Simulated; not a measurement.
Ge$_{2}$H:
```
CELL_PARAMETERS angstrom
      3.98869     0.00000     0.00000
     -1.99435     3.45431     0.00000
      0.00000     0.00000    41.00000
ATOMIC_POSITIONS crystal
  Ge 0.00000 0.00000 0.45085
  Ge 0.33333 0.66667 0.47009
  Ge 0.33333 0.66667 0.52991
  Ge 0.00000 0.00000 0.54915
  H  0.00000 0.00000 0.41334
  H  0.00000 0.00000 0.58666
```
Free-standing layer in the xy plane with vacuum along z and no interaction between images.

Relaxed with r²SCAN+D4. Special points in fractions of this cell's reciprocal vectors: Γ (0.000, 0.000, 0.000); M (0.500, 0.000, 0.000); K (0.333, 0.333, 0.000).

Q: List the band energies nearest the valence-band maximum at these points for r²SCAN+D4 in a plane-wave PAW code.

A: In eV from the valence-band maximum; about four levels below and three above (degenerate sets whole), none deeper than 8.9 eV; points with the same levels are listed once.

| k | below | above |
|---|---|---|
| Γ | -0.89 -0.89 0.00 0.00 | 0.86 1.62 3.39 3.39 |
| M | -3.64 -2.56 -2.48 -1.66 | 1.34 1.90 3.22 |
| K | -4.30 -3.52 -3.40 -2.46 | 3.18 3.29 3.67 |

Space group P-6m2 (lonsdaleite (111) sheet of 2 bilayers). The layer was typed in or built on a layer type; whether it exists free-standing was not checked. Symmetry was held in the r²SCAN+D4 relaxation; its stability against distortions is not shown here. Spin–orbit coupling is left out wherever it is not named.

Potentials: the later of the program's two PAW sets.
